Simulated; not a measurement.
BN (space group P6_3/mmc)

```cif
data_B2N2
_chemical_formula_sum 'B2 N2'
_space_group_name_H-M_alt 'P 1'
_space_group_IT_number 1
_cell_length_a 2.50432
_cell_length_b 2.50432
_cell_length_c 7.03541
_cell_angle_alpha 90.000
_cell_angle_beta 90.000
_cell_angle_gamma 120.000
loop_
_space_group_symop_operation_xyz
  'x, y, z'
loop_
_atom_site_label
_atom_site_type_symbol
_atom_site_fract_x
_atom_site_fract_y
_atom_site_fract_z
_atom_site_occupancy
B1 B 0.66667 0.33333 0.75000 1
B2 B 0.33333 0.66667 0.25000 1
N1 N 0.66667 0.33333 0.25000 1
N2 N 0.33333 0.66667 0.75000 1
```

The volume is varied about the relaxed value V₀ at fixed cell shape. Symmetry pins the atoms to their sites.

Level of theory: PBEsol (plane waves to 420 eV, PAW, scalar-relativistic). k mesh 15×15×5 (Γ-centred), Fermi-Dirac smearing 0.05 eV. E stands for the smeared free energy. BN was relaxed with its symmetry unable to fall. The relaxation of BN began in Pnma and ended in this group. ΔE is measured from the relaxed starting cell.

```csv
V/V₀,ΔE (meV/atom)
0.900,80.0
0.920,49.5
0.940,27.0
0.960,11.6
0.980,___
1.000,0.0
1.020,___
1.040,___
1.060,22.4
1.080,38.8
1.100,58.9
```

Some entries are withheld; supply them.


- 0.980, ΔE (meV/atom): 2.8
- 1.020, ΔE (meV/atom): 2.6
- 1.040, ΔE (meV/atom): 10.3

(Under strain, the slope of the energy per volume gives the stress and its curvature an elastic modulus.)
